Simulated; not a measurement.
La on a Pb site in PbF2, calculated

Computed with a plane-wave PAW code (scalar-relativistic, PAW set soft_2): PBE, collinear spin where a state has unpaired electrons to hold, 420 eV cutoff, k-mesh 2×2×2.

The relaxed host crystal (Kohn–Sham gap 4.42 eV over the whole zone):

```
Pb F
1.0
     0.00000    2.99987    2.99987
     2.99987    0.00000    2.99987
     2.99987    2.99987    0.00000
Pb F
1 2
Direct
  0.00000 0.00000 0.00000
  0.75000 0.75000 0.75000
  0.25000 0.25000 0.25000
```

Supercell of 24 atoms, rows of the matrix [[0,-2,2],[0,0,2],[-2,0,2]] times the cell vectors; La on a Pb site at (0.000, 0.000, 0.000) in fractions of the cell above. Atoms are relaxed at the host's cell; charged cells sit in a uniform background. The cell loses 1 of its 8 Pb, so this is a heavily doped crystal.

The defect was relaxed in the charges +1, 0. Distances from the La atom (Å), by shell of the perfect crystal:

| shell | perfect crystal | state A | state B |
| --- | --- | --- | --- |
| 8 F | 2.60 | 2.45 | 2.46 |

| state | moment of the cell (μB) | moment on La (μB) | 4f electrons on La | gap of the cell on the mesh (eV) | carriers |
| --- | --- | --- | --- | --- | --- |
| A | 0.00 | 0.00 | 0.3 | 0.00 | in a band of the host or near its edge |
| B | 0.00 | 0.00 | – | 4.66 | none in the bands |

On this mesh the host's own supercell has a gap of 4.42 eV.

Task: Which state has which charge?

Result: A has charge 0; B has charge +1.

At charge 0 a carrier lies in a band of the host or at its edge (levels aligned by the semicore states), so it isn't shown to be bound to the defect (semilocal functionals spread carriers too far and can miss a bound one), and no level is taken from that state.

Task: Which charge does the defect take as the Fermi level crosses the gap?

Result: No transition between neighbouring charges can be given. Lowest charge for a Fermi level at the valence band top: +1, at mid gap: +1 (among the charges +1, 0). With the Fermi level at the valence band top the state +1 costs -8.66 eV, and -6.45 eV with the Fermi level at mid gap, which lies 2.21 eV above the valence band top; atoms are taken from and to the elements' standard states, where compounds of them would form first, so a negative cost isn't reached.

No formation energy is given for the neutral state, since the neutral cell holds a carrier in a band.

Relaxed cell at charge +1:

```
PbF2 La_Pb charge 1
1.0
     0.0000    5.9997   -5.9997
     5.9997    5.9997    0.0000
     5.9997    0.0000   -5.9997
La Pb F
1 7 16
Direct
  0.5000 0.5000 0.0000
  0.5000 0.0000 0.0000
  0.0000 0.5000 0.0000
  0.0000 0.0000 0.0000
  0.5000 0.5000 0.5000
  0.5000 0.0000 0.5000
  0.0000 0.5000 0.5000
  0.0000 0.0000 0.5000
  0.1269 0.1269 0.1194
  0.1443 0.6186 0.1186
  0.6186 0.1443 0.1186
  0.6186 0.6186 0.1186
  0.1269 0.1269 0.6269
  0.1269 0.6194 0.6269
  0.6194 0.1269 0.6269
  0.6186 0.6186 0.6443
  0.3814 0.3814 0.3557
  0.3806 0.8731 0.3731
  0.8731 0.3806 0.3731
  0.8731 0.8731 0.3731
  0.3814 0.3814 0.8814
  0.3814 0.8557 0.8814
  0.8557 0.3814 0.8814
  0.8731 0.8731 0.8806
```

Caveats: at charge 0: bands were filled unevenly over the k points at some point of the run, net starting moment lost, the odd electron ends without a moment, so a state with one unpaired electron may lie lower; semilocal functionals make gaps too small, which shifts levels too; small supercell, so energies and levels can be off by tenths of an eV; the atoms kept the symmetry of the start, so a distorted state could lie lower; the program doubts the potential alignment, as is usual in cells this small.

Time and hardware: 6 of the runs behind this took 1.6 to 22 s of wall time each (median 3 s), on 8 threads of Arm Neoverse V1. Among them: PBE single point (24 atoms), 1.6 s; PBE cell relaxation (3 atoms), 1.9 s; PBE phonon run, 4 s; PBE relaxation (2 runs, 24 atoms), 7.4 to 22 s each. Launch command: `dft run input.yaml --threads 8 --pin off --max-ram 14336MiB --backend cpu --events-out ev --progress --plain --runs-dir out`. This isn't a like-for-like benchmark. The machines were shared, and the program was a development build.
